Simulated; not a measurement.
HfIN:
Space group R-3m, hexagonal axes (No. 166); a = b = 3.692 Å, c = 31.814 Å, α = β = 90.00°, γ = 120.00°

```json
[
 {"atom": "Hf", "site": "6c", "symmetry": "3m", "x": "0.0000", "y": "0.0000", "z": "0.2064"},
 {"atom": "I", "site": "6c", "symmetry": "3m", "x": "0.0000", "y": "0.0000", "z": "0.3913"},
 {"atom": "N", "site": "6c", "symmetry": "3m", "x": "0.0000", "y": "0.0000", "z": "0.1395"}
]
```
(The calculation used a cell of 6 atoms; values per cell refer to that cell.)

Relaxed at zero pressure with DFT-r²SCAN+D4 with PAW potentials.

The volume is lowered by 6 % and shape and atoms relax at that volume. What pressure results, and how do the axes share the change?

3.4 GPa; a -1.0 %, b -1.0 %, c -4.1 %; the energy rises by 11 meV/atom.

The gap sampled on the k-mesh is 1.24 eV before. And after?

1.21 eV.

Give the new structure.


Space group R-3m, hexagonal axes (No. 166); a = b = 3.6563 Å, c = 30.4981 Å, α = β = 90.00°, γ = 120.00°

```tsv
atom	site	symmetry	x	y	z
Hf	6c	3m	0.0000	0.0000	0.2081
I	6c	3m	0.0000	0.0000	0.3871
N	6c	3m	0.0000	0.0000	0.1383
```

The phase is kept; no other phase was compared at this pressure.

The first step of the workflow began from a Materials Project structure, measured or hypothetical; the Crystallography Open Database copy checked does not list it. Whether it is the stable phase at ambient conditions was not checked. Symmetry was held in the r²SCAN+D4 relaxation; whether a distortion lowers the energy is not shown. The run is not spin-polarised. Spin–orbit coupling is left out wherever it is not named.

Potentials: the later of the program's two PAW sets.
